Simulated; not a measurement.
Input:

Input:
```yaml
crystal:
  lattice:
    - [3.6172661734, 0.0, 0.0]
    - [-1.8086330867, 3.1326443984, 0.0]
    - [0.0, 0.0, 45.0]
  periodic: [true, true, false]
  atoms:
    - { symbol: P, position: [0.3333333333, 0.6666666667, 0.395278181] }
    - { symbol: Si, position: [0.6666666667, 0.3333333333, 0.4166523141] }
    - { symbol: P, position: [0.6666666667, 0.3333333333, 0.4660841947] }
    - { symbol: Hf, position: [0.0, 0.0, 0.5] }
    - { symbol: P, position: [0.3333333333, 0.6666666667, 0.5339158053] }
    - { symbol: Si, position: [0.3333333333, 0.6666666667, 0.5833476859] }
    - { symbol: P, position: [0.6666666667, 0.3333333333, 0.604721819] }
kpoints:
  mp_grid: { grid: [24, 24, 1] }
hamiltonian:
  xc: pbe
  pseudopotentials: { kind: paw }
scf:
  occupations: { method: fermi_dirac, width: 0.1 }
phonons:
  method: dfpt
  response_accuracy: low
  eigenvectors: true
  rigid_motions: translations
```

Output (shortened):

```
Pseudopotential: P, paw, valence charge 5
Pseudopotential: Si, paw, valence charge 4
Pseudopotential: Hf, paw, valence charge 26
Functional definition: PBE
Crystal: 7 atoms, lattice volume = 509.922 Å³
Basis set: ecut = 420 eV, 9823 PW (Γ), exchange–correlation on 50×50×640 points (8 copies of the dense FFT grid, shifted against one another)
Bands: 34, of which v1, the nominal top of the filled ones, is band 27 counted from 1 (26 counted from 0)
Symmetry: 12 space group operations
k-points: 157 of 576 (irreducible under 2 space group operations, time reversal used)
SCF iter   1: F=—  HF=-20018.589423 eV  |F-HF|=—  |Δ(HF+E_count)|=         —  Δρ=2.26e-3  dr2=2.06e-1  ethr=1.77e-3  ⟨swp⟩=14.9  Hψ=43030  notcnv=0
preconditioner: auto → LDOS
SCF iter   2: F=—  HF=-20018.604546 eV  |F-HF|=—  |Δ(HF+E_count)|=   1.51e-2  Δρ=2.47e-3  dr2=3.08e-1  ethr=3.81e-4  ⟨swp⟩=4.6  Hψ=13171  notcnv=0  defer=7
SCF iter   3: F=—  HF=-20018.570023 eV  |F-HF|=—  |Δ(HF+E_count)|=   3.45e-2  Δρ=6.14e-4  dr2=1.17e-2  ethr=3.81e-4  ⟨swp⟩=2.8  Hψ=7856  notcnv=0  defer=7
SCF iter   4: F=—  HF=-20018.569412 eV  |F-HF|=—  |Δ(HF+E_count)|=   6.11e-4  Δρ=1.74e-4  dr2=4.01e-4  ethr=2.17e-5  ⟨swp⟩=3.2  Hψ=10433  notcnv=0  defer=7
SCF iter   5: F=—  HF=-20018.569397 eV  |F-HF|=—  |Δ(HF+E_count)|=   1.50e-5  Δρ=6.09e-5  dr2=2.19e-5  ethr=7.43e-7  ⟨swp⟩=3.3  Hψ=12367  notcnv=0  defer=7
SCF iter   6: F=—  HF=-20018.569432 eV  |F-HF|=—  |Δ(HF+E_count)|=   3.47e-5  Δρ=4.26e-5  dr2=1.80e-5  ethr=4.06e-8  ⟨swp⟩=3.1  Hψ=13079  notcnv=0  defer=7
SCF iter   7: F=—  HF=-20018.569425 eV  |F-HF|=—  |Δ(HF+E_count)|=   6.15e-6  Δρ=1.39e-5  dr2=1.48e-6  ethr=3.34e-8  ⟨swp⟩=2.4  Hψ=10347  notcnv=0  defer=7
SCF iter   8: F=—  HF=-20018.569477 eV  |F-HF|=—  |Δ(HF+E_count)|=   5.18e-5  Δρ=4.54e-6  dr2=1.63e-7  ethr=2.74e-9  ⟨swp⟩=3.1  Hψ=13184  notcnv=0  defer=7
SCF iter  12: F=-20018.569477 eV  HF=-20018.569477 eV  |F-HF|=1.09e-10  |Δ(HF+E_count)|=  2.51e-10  Δρ=1.73e-8  dr2=3.40e-12  ethr=1.00e-12  ⟨swp⟩=15.6  Hψ=46652  notcnv=0
SCF 1 converged in 12 iterations: F = -20018.569477 eV  dr2 = 3.40e-12
DFPT response loops at Γ: preconditioner auto → none (partly filled bands, converged f_vac=0.704); β = 0.50; Broyden in place of MSR1
SCF converged after 12 iterations
Free energy (F): -20018.569477 eV
Harris-Foulkes:  -20018.569477 eV  (|F-HF|=1.09e-10)
Internal energy: -20018.529853 eV  (E = F + TS)
E sigma→0 (E₀):  -20018.549665 eV
Entropy (-TS):   -0.039624 eV (-5.661 meV/atom)
Fermi energy:    -5.013697 eV
--- Per-component energies (eV) ---
  E_band       = -920.686786
  E_kinetic    = 784.823288
  E_local      = -200705.774660  (includes V_loc(G=0)·N_el)
  E_nonlocal   = -1057.593536
  E_hartree    = 99635.909846
  E_xc         = -656.172964
  E_vxc        = -602.412113  (∫ρ·V_xc dr)
  E_paw        = -10230.233090  (= ΣΔE_a)
  E_vpaw       = 1388.450997  (= ΣTr[D̂ρ^β])
  E_aug_tail   = 0.000023  (compensation charges beyond the density's cutoff)
  E_ewald      = 92210.511240
  E_smearing   = -0.039624  (= −TS)
  E_closure    =  0.000000  (closes the sum)
  Σ components = -20018.569477   (vs F -20018.569477, Δ=0.00e0)
  [band-id]    e_kinetic+e_local+e_nonlocal+2·e_hartree+e_vxc+e_vpaw+e_augmentation_tail = -920.686308   (vs E_band -920.686786, Δ=4.78e-4)
--- Band table (eV; the first three rows and the last of 157) ---
  k-point 0: bands = ["-66.9461", "-35.6113", "-35.6113", "-35.5958", "-18.4616", "-18.4055", "-16.9736", "-16.9161", "-16.9123", "-16.9077", "-16.9077", "-16.8896", "-16.8896", "-16.6302", "-15.4353", "-11.8801", "-10.1850", "-7.9256", "-7.2029", "-7.2029", …
  k-point 1: bands = ["-66.9460", "-35.6147", "-35.6121", "-35.5951", "-18.4398", "-18.3841", "-16.9728", "-16.9159", "-16.9128", "-16.9092", "-16.9075", "-16.8899", "-16.8897", "-16.6057", "-15.4288", "-11.8622", "-10.1916", "-7.9115", "-7.2912", "-7.2058", …
  k-point 2: bands = ["-66.9457", "-35.6249", "-35.6144", "-35.5933", "-18.3746", "-18.3202", "-16.9705", "-16.9152", "-16.9140", "-16.9125", "-16.9068", "-16.8906", "-16.8898", "-16.5346", "-15.4097", "-11.8105", "-10.2142", "-7.8810", "-7.5957", "-7.4504", …
  k-point 156: bands = ["-66.9393", "-35.7723", "-35.6963", "-35.5591", "-16.9373", "-16.9330", "-16.9325", "-16.9110", "-16.8998", "-16.8954", "-16.8916", "-16.3700", "-16.3698", "-15.1648", "-15.1387", "-12.6070", "-12.5516", "-10.0814", "-9.9478", …
--- Phonons (Γ-DFPT): 8 representative perturbations + reference, on 157 of 576 k-points (Σ response iterations 33) ---
  ASR residual: 4.501e-4 → 0.000e0 eV/Å²; symmetrization residual: 2.682e-4 eV/Å²
  ASR residual per site (eV/Å²): 3.52e-5 9.51e-6 1.88e-4 4.50e-4 1.88e-4 9.51e-6 3.52e-5
  Γ frequencies (cm⁻¹): 0.00 0.00 0.00 60.62 60.62 68.74 68.74 148.05 177.01 179.80 179.80 224.85 224.85 361.76 373.39 448.52 448.52 448.65 448.65 524.84 540.26
  non-analytic LO–TO correction: not included (Born effective charges unavailable; polar crystals: no LO–TO splitting at Γ)
```

Space group P-3m1 (MA2Z4 (octahedral core, outer Z over the far inner Z)-type). The layer was typed in or built on a layer type; whether it exists free-standing was not checked. Symmetry was held in the PBE relaxation; all its optical modes at Γ are real, but stability against distortions at other wavevectors is not shown here. The run is not spin-polarised. As this level gives no gap, phonon frequencies hold no LO–TO term and depend on the k-mesh and smearing (Fermi–Dirac, 0.1 eV here). Spin–orbit coupling is left out wherever it is not named.

Potentials: the later of the program's two PAW sets.

The program is a plane-wave DFT code.
